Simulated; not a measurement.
A starting guess for AlRu:

```xyz
2
Lattice="2.9916 0.0000 0.0000 0.0000 2.9916 0.0000 0.0000 0.0000 2.9916" Properties=species:S:1:pos:R:3 pbc="T T T"
Ru     1.4958     1.4958     1.4958
Al     0.0000     0.0000     0.0000
```

Question: What pressure does DFT-PBE with PAW potentials find here?

Answer: 2.6 GPa.

Question: Cell and atoms are relaxed under the start's symmetry. What changes?

Answer: The volume grows by 1.3 % and the energy changes by -1 meV/atom; space group Pm-3m. Structure at the end of this first relaxation, on a coarse k-mesh:
```xyz
2
Lattice="3.0042 0.0000 0.0000 0.0000 3.0042 0.0000 0.0000 0.0000 3.0042" Properties=species:S:1:pos:R:3 pbc="T T T"
Ru     1.5021     1.5021     1.5021
Al     0.0000     0.0000     0.0000
```

The PBE relaxation kept the symmetry of its start; phonons on a q-mesh show no instability. No spin polarisation was allowed.

Potentials: the later of the program's two PAW sets.
